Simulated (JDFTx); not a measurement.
YSi(111) slab cut from bulk YSi (space group Cmcm, indices of the conventional cell, lattice of the Materials Project entry mp-9972, not re-optimised): 14 atoms in 14 planes, a 1x1 cell of 31.48 Å² (|a| = 5.702, |b| = 5.751 Å), 8.6 Å between the outermost planes, Y outermost, slab composition Y8Si6, cell height 24.9 Å, 4×4×1 k mesh, Fermi smearing 0.01 Ha, no spin polarisation. Whether this polymorph is the ambient one wasn't checked.

Profiles through the double layer of this slab, charged, in CANDLE, water, 1 M NaF; PBE, GBRV ultrasoft potentials, plane waves to 20/100 Ha, a modified build of JDFTx. z is the height above the outermost atoms, φ the plane-averaged electrostatic potential energy of an electron (zero in the bulk liquid), ρ_b the bound charge of solvent and ions, s the cavity shape function (0 in the solid, 1 in the liquid).

| z (Å) | n (e/Å³) | s | φ (eV) | ρ_b (10⁻³ e/Å³) |
|---|---|---|---|---|
| 1.00 | 0.0387 | 0.00 | -1.994 | -14.60 |
| 1.46 | 0.0066 | 0.05 | -0.727 | -25.65 |
| 1.92 | 0.0013 | 0.23 | -0.250 | -9.38 |
| 2.38 | 0.0003 | 0.51 | -0.175 | -0.85 |
| 2.84 | 0.0001 | 0.79 | -0.141 | -0.24 |
| 3.30 | 0.0000 | 0.96 | -0.119 | -0.10 |
| 3.76 | 0.0000 | 1.00 | -0.102 | -0.06 |
| 4.22 | 0.0000 | 1.00 | -0.088 | -0.05 |
| 4.68 | 0.0000 | 1.00 | -0.076 | -0.04 |
| 5.15 | 0.0000 | 1.00 | -0.065 | -0.04 |
| 5.61 | 0.0000 | 1.00 | -0.056 | -0.03 |
| 6.07 | 0.0000 | 1.00 | -0.048 | -0.03 |
| 6.53 | 0.0000 | 1.00 | -0.041 | -0.02 |
| 6.99 | 0.0000 | 1.00 | -0.035 | -0.02 |
| 7.45 | 0.0000 | 1.00 | -0.030 | -0.02 |
| 7.91 | 0.0000 | 1.00 | -0.026 | -0.02 |

Task: Is the electrode positively or negatively charged, and roughly by how much?

Result: Positively: σ = 38.7 μC/cm² per face. The liquid's bound charge is of the opposite sign overall, and far from the surface φ decays with the screening length (3.0 Å).
